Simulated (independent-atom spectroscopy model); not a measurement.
## Ca₂MnReO₆: microprobe k-ratios

Material: Ca₂MnReO₆, density 5.891 g/cm³ (from a DFT-relaxed cell). k-ratios are calculated against notional pure-element standards by Monte Carlo with 8000 tracks; absorption is included, secondary fluorescence is not, and H to Be give no line. Absorption of lines under 1 keV comes from tables that are poor there, so their k-ratios are uncertain by tens of per cent; lines near an edge of the matrix are ill-defined too.

Beam 10 keV at normal incidence, take-off angle 40°.

| line | mass share (%) | k-ratio | k / mass fraction | escaping fraction | mean depth (nm) |
| --- | --- | --- | --- | --- | --- |
| Ca Kα | 19.2 | 0.205 | 1.07 | 0.93 | 120 |
| Mn Kα | 13.2 | 0.131 | 1.00 | 0.98 | 89 |
| Re Mα | 44.6 | 0.349 | 0.78 | 0.86 | 150 |
| O Kα | 23.0 | 0.129 | 0.56 | 0.36 | 170 |

Run: 0.46 s of CPU time on 1 thread of Intel(R) Xeon(R) Processor @ 2.60GHz (shared host), peak memory 0.87 GiB. The time includes the standards where they had not yet been cached.
